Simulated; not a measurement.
# AuCu3-type ThRe3

Level of theory: DFT, PBEsol, scalar-relativistic, no spin polarisation; plane waves to 420 eV with PAW datasets, Γ-centred 8×8×8 mesh, 0.05 eV Gaussian smearing; PAW files: the program's generated set soft_2.

```yaml
crystal:
  lattice:
    - [4.14431, 0.00000, 0.00000]
    - [0.00000, 4.14431, 0.00000]
    - [0.00000, 0.00000, 4.14431]
  atoms:
    - { symbol: Th, position: [0.00000, 0.00000, 0.00000] }
    - { symbol: Re, position: [0.00000, 0.50000, 0.50000] }
    - { symbol: Re, position: [0.50000, 0.50000, 0.00000] }
    - { symbol: Re, position: [0.50000, 0.00000, 0.50000] }
```

This is a trial structure made by placing the elements on a prototype's sites, so it needn't be the stable form.

Question: Which orbitals carry the states at the Fermi level, and how many states are there?

Answer: Within 0.1 eV of it: Re 5d 79 %, Th 5f 10 % (shares among the projected shells; no valence p shell of Re is among them; no valence p shell of Th is among them). The density of states at the Fermi level is about 8.7 states/eV per cell, averaged over 0.3 eV.

Density of states (tetrahedra, averaged over 0.4 eV; states/eV per cell of 4 atoms; energy in eV from the Fermi level; projections on Löwdin-orthogonalised atomic orbitals, summed over sites):

| E | total | Re 5d | Th 6d | Re 6s | Th 5f | Th 7s |
| --- | --- | --- | --- | --- | --- | --- |
| -5.65 | 0.6 | 0.2 | 0.1 | 0.3 | 0.0 | 0.1 |
| -5.25 | 1.9 | 0.7 | 0.4 | 0.6 | 0.0 | 0.1 |
| -4.85 | 2.6 | 1.1 | 0.6 | 0.7 | 0.0 | 0.0 |
| -4.45 | 2.6 | 1.3 | 0.7 | 0.4 | 0.0 | 0.1 |
| -4.05 | 4.6 | 2.7 | 1.0 | 0.5 | 0.1 | 0.2 |
| -3.65 | 3.8 | 2.7 | 0.6 | 0.2 | 0.1 | 0.1 |
| -3.25 | 4.2 | 3.3 | 0.4 | 0.1 | 0.1 | 0.2 |
| -2.85 | 5.5 | 4.2 | 0.5 | 0.1 | 0.2 | 0.2 |
| -2.45 | 4.9 | 3.7 | 0.6 | 0.1 | 0.2 | 0.1 |
| -2.05 | 3.0 | 2.3 | 0.4 | 0.1 | 0.1 | 0.1 |
| -1.65 | 2.8 | 2.1 | 0.4 | 0.1 | 0.1 | 0.0 |
| -1.25 | 4.2 | 3.0 | 0.6 | 0.2 | 0.1 | 0.0 |
| -0.85 | 5.6 | 4.2 | 0.7 | 0.3 | 0.2 | 0.0 |
| -0.45 | 8.3 | 6.4 | 0.8 | 0.2 | 0.4 | 0.0 |
| -0.05 | 9.1 | 7.1 | 0.5 | 0.3 | 0.8 | 0.0 |
| 0.35 | 4.9 | 3.7 | 0.3 | 0.2 | 0.4 | 0.1 |
| 0.75 | 4.5 | 3.0 | 0.4 | 0.2 | 0.4 | 0.2 |
| 1.15 | 2.6 | 1.8 | 0.2 | 0.1 | 0.2 | 0.1 |
| 1.55 | 2.0 | 1.4 | 0.1 | 0.1 | 0.1 | 0.1 |
| 1.95 | 1.4 | 1.0 | 0.1 | 0.1 | 0.1 | 0.0 |
| 2.35 | 1.3 | 0.9 | 0.1 | 0.0 | 0.1 | 0.0 |
| 2.75 | 1.9 | 1.5 | 0.1 | 0.0 | 0.1 | 0.0 |
| 3.15 | 1.4 | 1.2 | 0.1 | 0.0 | 0.1 | 0.0 |

With 57 valence electrons in the calculation's cell and no magnetic order, the bands, two electrons each, can't all be full or empty: band theory demands a metal. (Only strong correlation, outside this picture, could make a Mott insulator of it.)

No spin–orbit coupling, a notable omission for heavy elements. A displaced or strained copy of the relaxed cell lay 0.8 meV/atom lower, so on this mesh the structure isn't a minimum; in a metal a finer mesh can change so small a difference.

Time and hardware: of two timed runs behind this (PBEsol single point; inputs of 4 atoms), the shorter took 3.4 s of wall time and the longer 4.8 s, on 4 threads (processor not recorded). The program was a development build.
